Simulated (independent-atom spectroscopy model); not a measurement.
Calculated thin-foil intensities (RBEB ionisation, xraylib yields and rates) for an ideal detector. Only a fixed set of main lines is modelled (Kα, Kβ; from Sc Lℓ, Lη, Lα, Lβ1-4,6,15, Lγ1-3; from Gd Mα and Mβ, which are rough), and Siegbahn partners within 80 eV are merged at their weighted mean. Lines under 0.5 % are left out. Conditions: 300 keV beam, spectrum up to 10 keV.

Question: Every element of the compound shows at least one peak. Which elements are present, and in what ratio?

```
energy (keV)  relative intensity
       0.525               100.0
       1.254                10.8
       1.582                 3.6
       1.649                 1.3
       1.806                89.0
       1.872                38.2
       1.902                0.52
       1.943                 5.3
       2.016                 1.8
       2.120                0.53
       2.196                0.67
       2.293                46.6
       2.395                16.8
       2.467                 3.7
       2.518                 1.6
       2.623                0.58
       2.831                0.58
```

In this model the signal per atom, relative to the largest, is 0.460 for the peak at 0.525, 0.694 for the peak at 1.254, 0.954 for the peak at 1.806, 1.00 for the peak at 2.293.

Answer: Sr₆MgMo₃O₁₄. Assignments: 0.525 O Kα1,2, 1.254 Mg Kα1,2, 1.582 Sr Lℓ, 1.649 Sr Lη, 1.806 Sr Lα1,2, 1.872 Sr Lβ1, 1.902 Sr Lβ6, 1.943 Sr Lβ3,4, 2.016 Mo Lℓ, 2.120 Mo Lη, 2.196 Sr Lγ2,3, 2.293 Mo Lα1,2, 2.395 Mo Lβ1, 2.467 Mo Lβ3,4, 2.518 Mo Lβ2,15, 2.623 Mo Lγ1, 2.831 Mo Lγ2,3. Intensity over signal per atom gives O 100.0/0.460 ≈ 220, Mg 10.8/0.694 ≈ 16, Sr 89.0/0.954 ≈ 93, Mo 46.6/1.00 ≈ 47, in the ratio 14 : 1 : 6 : 3.
